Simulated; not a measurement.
An input:

Input:
```yaml
crystal:
  lattice:
    - [2.8262615714, 0.0, 0.0]
    - [0.0, 2.8262615714, 0.0]
    - [0.0, 0.0, 4.0638416739]
  atoms:
    - { symbol: Ti, position: [0.5, 0.5, 0.5] }
    - { symbol: Al, position: [0.0, 0.0, 0.0] }
kpoints:
  mp_grid: { grid: [14, 14, 10] }
basis: { xc_grid: 2 }
hamiltonian:
  xc: pbe
  pseudopotentials: { paw: { folder: ./paw }, kind: paw }
scf:
  occupations: { method: gaussian, width: 0.1 }
relax:
  f_tol: 0.01
  max_steps: 60
  cell: { stress_tol: 0.015 }
output: { eigenvalues: true }
```

Question: How many symmetry operations and irreducible k-points will the run report?

Answer: 16 operations, 216 of 1960 k-points.

Question: With a cutoff of 420 eV, how many plane waves at Γ?

Answer: 649.

It took around 12 core-seconds (rough) on shared server cores.

Space group P4/mmm (L1₀ or tetragonal B2). The cell was relaxed with PBE under the symmetry of its start. No spin polarisation was allowed.

Potentials: the earlier of the program's two PAW sets.

The program is a plane-wave DFT code.
